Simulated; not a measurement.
Input file for the program:

Input:
```yaml
crystal:
  lattice:
    - [-1.5775, 1.5775, 1.5775]
    - [1.5775, -1.5775, 1.5775]
    - [1.5775, 1.5775, -1.5775]
  atoms:
    - { symbol: W, position: [0.0, 0.0, 0.0] }
kpoints:
  mp_grid: { grid: [18, 18, 18] }
basis: { xc_grid: 2 }
hamiltonian:
  xc: pbesol
  pseudopotentials: { paw: { folder: ./paw }, kind: paw }
scf:
  occupations: { method: gaussian, width: 0.1 }
relax:
  f_tol: 0.01
  max_steps: 60
  cell: { stress_tol: 0.015 }
output: { eigenvalues: true }
```

Output (shortened):

```
Pseudopotential: W, paw, valence charge 14
Functional definition: PBEsol
Crystal: 1 atoms, lattice volume = 15.702 Å³
Basis set: ecut = 420 eV, 321 PW (Γ), exchange–correlation on 40×40×40 points (8 copies of the dense FFT grid, shifted against one another)
Bands: 11, of which v1, the nominal top of the filled ones, is band 7 counted from 1 (6 counted from 0)
Symmetry: 48 space group operations
Space group: Im-3m (ITA 229), of the structure as read, at distance tolerance 2.5e-5 Å
k-points: 195 of 5832
SCF iter   1: F=—  HF=-10257.796705 eV  |F-HF|=—  |Δ(HF+E_count)|=         —  Δρ=6.39e-2  dr2=5.48e-1  ethr=3.10e-3  ⟨swp⟩=5.0  Hψ=11182  notcnv=0
preconditioner: auto → none
SCF iter   2: F=—  HF=-10257.588769 eV  |F-HF|=—  |Δ(HF+E_count)|=   2.08e-1  Δρ=2.28e-2  dr2=3.42e-2  ethr=3.10e-3  ⟨swp⟩=2.8  Hψ=5145  notcnv=0  defer=14
SCF iter   3: F=—  HF=-10257.579665 eV  |F-HF|=—  |Δ(HF+E_count)|=   9.10e-3  Δρ=6.73e-3  dr2=2.18e-3  ethr=2.44e-4  ⟨swp⟩=2.6  Hψ=2833  notcnv=0  defer=14
SCF iter   4: F=—  HF=-10257.579158 eV  |F-HF|=—  |Δ(HF+E_count)|=   5.07e-4  Δρ=2.02e-4  dr2=1.29e-6  ethr=1.56e-5  ⟨swp⟩=1.0  Hψ=2131  notcnv=0  defer=14
SCF iter   5: F=—  HF=-10257.579159 eV  |F-HF|=—  |Δ(HF+E_count)|=   4.85e-7  Δρ=2.90e-5  dr2=3.08e-8  ethr=7.14e-10  ⟨swp⟩=6.0  Hψ=10479  notcnv=0
SCF iter   6: F=-10257.579159 eV  HF=-10257.579159 eV  |F-HF|=3.64e-11  |Δ(HF+E_count)|=   1.76e-9  Δρ=8.89e-7  dr2=8.77e-11  ethr=2.20e-10  ⟨swp⟩=2.0  Hψ=6550  notcnv=0
SCF 1 converged in 6 iterations: F = -10257.579159 eV  dr2 = 8.77e-11
relax step   1: F+E_penalty+E_count = -10257.57915859 eV  Δ(F+E_penalty+E_count) = +0.000e0 eV  max|allowed force component| = 0.000e0 eV/Å  Δτ_max = 0.0000 Å  P = -0.146 GPa  Ω = 15.702 Å³  (6 SCF iters, dr2 threshold 1.00e-7 eV, accepted)
Crystal: 1 atoms, lattice volume = 15.676 Å³
iter 1 solved again at ethr=1.08e-9 eV; its pass at ethr=3.10e-3 eV (dr2=1.51e-7 eV) is discarded
SCF iter   1: F=—  HF=-10257.579151 eV  |F-HF|=—  |Δ(HF+E_count)|=         —  Δρ=5.29e-5  dr2=1.33e-7  ethr=1.08e-9  ⟨swp⟩=2.0  Hψ=14003  notcnv=0
preconditioner: auto → none
SCF iter   2: F=-10257.579151 eV  HF=-10257.579151 eV  |F-HF|=5.76e-8  |Δ(HF+E_count)|=   2.95e-7  Δρ=2.64e-5  dr2=3.22e-8  ethr=3.81e-10  ⟨swp⟩=2.4  Hψ=6525  notcnv=0
SCF 2 converged in 2 iterations: F = -10257.579151 eV  dr2 = 3.22e-8
relax step   2: F+E_penalty+E_count = -10257.57915132 eV  Δ(F+E_penalty+E_count) = +7.263e-6 eV  max|allowed force component| = 0.000e0 eV/Å  Δτ_max = 0.0000 Å  P = +0.399 GPa  Ω = 15.676 Å³  energy of the carried Pulay correction = +1.307e-5 eV  (2 SCF …
Crystal: 1 atoms, lattice volume = 15.695 Å³
iter 1 solved again at ethr=1.23e-10 eV; its pass at ethr=3.10e-3 eV (dr2=1.73e-8 eV) is discarded
SCF iter   1: F=—  HF=-10257.579165 eV  |F-HF|=—  |Δ(HF+E_count)|=         —  Δρ=1.20e-5  dr2=7.48e-9  ethr=1.23e-10  ⟨swp⟩=3.2  Hψ=15185  notcnv=0
preconditioner: auto → none
SCF iter   2: F=—  HF=-10257.579165 eV  |F-HF|=—  |Δ(HF+E_count)|=   1.39e-7  Δρ=5.93e-6  dr2=1.70e-9  ethr=5.34e-11  ⟨swp⟩=1.0  Hψ=2145  notcnv=0
SCF iter   3: F=—  HF=-10257.579165 eV  |F-HF|=—  |Δ(HF+E_count)|=   2.86e-9  Δρ=3.87e-7  dr2=2.17e-11  ethr=1.22e-11  ⟨swp⟩=1.0  Hψ=2167  notcnv=0
SCF iter   4: F=-10257.579165 eV  HF=-10257.579165 eV  |F-HF|=1.82e-12  |Δ(HF+E_count)|=  9.09e-12  Δρ=7.26e-8  dr2=2.47e-13  ethr=1.00e-12  ⟨swp⟩=3.0  Hψ=8702  notcnv=0
SCF 3 converged in 4 iterations: F = -10257.579165 eV  dr2 = 2.47e-13
relax step   3: F+E_penalty+E_count = -10257.57916530 eV  Δ(F+E_penalty+E_count) = -6.714e-6 eV  max|allowed force component| = 0.000e0 eV/Å  Δτ_max = 0.0000 Å  P = -0.001 GPa  Ω = 15.695 Å³  energy of the carried Pulay correction = +3.510e-6 eV  (4 SCF iters, accepted)
Crystal: 1 atoms, lattice volume = 15.695 Å³
iter 1 solved again at ethr=2.03e-9 eV; its pass at ethr=3.10e-3 eV (dr2=2.84e-7 eV) is discarded
SCF iter   1: F=—  HF=-10257.579165 eV  |F-HF|=—  |Δ(HF+E_count)|=         —  Δρ=2.98e-7  dr2=2.18e-12  ethr=2.03e-9  ⟨swp⟩=3.1  Hψ=17920  notcnv=0
preconditioner: auto → none
SCF iter   2: F=-10257.579165 eV  HF=-10257.579165 eV  |F-HF|=1.82e-12  |Δ(HF+E_count)|=   1.30e-7  Δρ=1.34e-7  dr2=4.13e-13  ethr=1.00e-12  ⟨swp⟩=3.0  Hψ=9648  notcnv=0
SCF 4 converged in 2 iterations: F = -10257.579165 eV  dr2 = 4.13e-13
relax step   4: F+E_penalty+E_count = -10257.57916464 eV  Δ(F+E_penalty+E_count) = +6.640e-7 eV  max|allowed force component| = 0.000e0 eV/Å  Δτ_max = 0.0000 Å  P = -0.001 GPa  Ω = 15.695 Å³  stress off target by 6.50e-4 GPa  SCF on the basis re-selected at …
basis re-selected at this cell: Δ(F+E_penalty+E_count) = +6.640e-7 eV, ΔP =  0.000 GPa vs the last step
SCF converged after 2 iterations
Stability not checked: this state was not tested for a lower state beside it, because too few of the mixer's solves of this state at the end of the SCF gave a …
Free energy (F): -10257.579165 eV
Harris-Foulkes:  -10257.579165 eV  (|F-HF|=1.82e-12)
Internal energy: -10257.575738 eV  (E = F + TS)
E sigma→0 (E₀):  -10257.577452 eV
Entropy (-TS):   -0.003426 eV (-3.426 meV/atom)
Fermi energy:    22.493930 eV
--- Per-component energies (eV) ---
  E_band       = -82.955023
  E_kinetic    = 422.221310
  E_local      = -537.150555  (includes V_loc(G=0)·N_el)
  E_nonlocal   = -22.810849
  E_hartree    = 225.432780
  E_xc         = -266.163742
  E_vxc        = -231.439085  (∫ρ·V_xc dr)
  E_paw        = -8451.332378  (= ΣΔE_a)
  E_vpaw       = -164.641548  (= ΣTr[D̂ρ^β])
  E_aug_tail   = 0.000148  (compensation charges beyond the density's cutoff)
  E_ewald      = -1627.994310
  E_core_change = 0.221858  (= ΣΔE_core)
  E_smearing   = -0.003426  (= −TS)
  E_closure    =  0.000000  (closes the sum)
  Σ components = -10257.579165   (vs F -10257.579165, Δ=0.00e0)
  [band-id]    e_kinetic+e_local+e_nonlocal+2·e_hartree+e_vxc+e_vpaw+e_augmentation_tail = -82.955018   (vs E_band -82.955023, Δ=4.88e-6)
--- Forces (eV/Å), atoms counted from 1 ---
  atom   1  W      0.00000000     0.00000000     0.00000000
  max |Σ_I F_I| component: 0.0 eV/Å
--- Stress (GPa, compression-positive) ---
       -0.000650       0.000000       0.000000
        0.000000      -0.000650       0.000000
        0.000000       0.000000      -0.000650
  P = ⅓ Tr σ = -0.0006 GPa (-0.006 kbar)
--- Band table (eV; the first three rows and the last of 195) ---
  k-point 0: bands = ["-51.5903", "-15.1344", "-15.1344", "-15.1344", "12.7940", "21.2416", "21.2416", "21.2416", "24.7530", "24.7530", "37.0370"]
  k-point 1: bands = ["-51.5861", "-15.1783", "-15.1480", "-15.1346", "12.9464", "21.1489", "21.2218", "21.3889", "24.6025", "24.7544", "37.1674"]
  k-point 2: bands = ["-51.5739", "-15.3035", "-15.1871", "-15.1353", "13.3861", "20.8928", "21.1343", "21.8260", "24.2812", "24.7658", "37.4965"]
  k-point 194: bands = ["-51.3444", "-16.0719", "-16.0719", "-16.0719", "16.5651", "16.5651", "27.7496", "27.7496", "27.7496", "30.8288", "30.8288"]
--- Relaxed structure (3 steps of the walk, 2 accepted, 1 SCFs on fresh bases) ---
  F+E_penalty+E_count = -10257.57916464 eV   max|allowed force component| = 0.000e0 eV/Å   (the final SCF, on the basis selected at the relaxed cell)
  cell:  # Å, volume = 15.6955 Å³
    - [-1.577265895055814, 1.577265895055814, 1.577265895055814]
    - [1.577265895055814, -1.577265895055814, 1.577265895055814]
    - [1.577265895055814, 1.577265895055814, -1.577265895055814]
  atoms:
    - { symbol: W, position: [0.0, 0.0, 0.0] }
```

Cost: roughly 8 core-seconds on shared cores.

The PBEsol relaxation kept the symmetry of its start. The run is not spin-polarised. Spin–orbit coupling is left out wherever it is not named.

Potentials: the earlier of the program's two PAW sets. The files were generated under PBE; for other functionals the program regenerates the frozen cores, and for LDA and PBEsol the local potential too.

The program is a plane-wave DFT code.
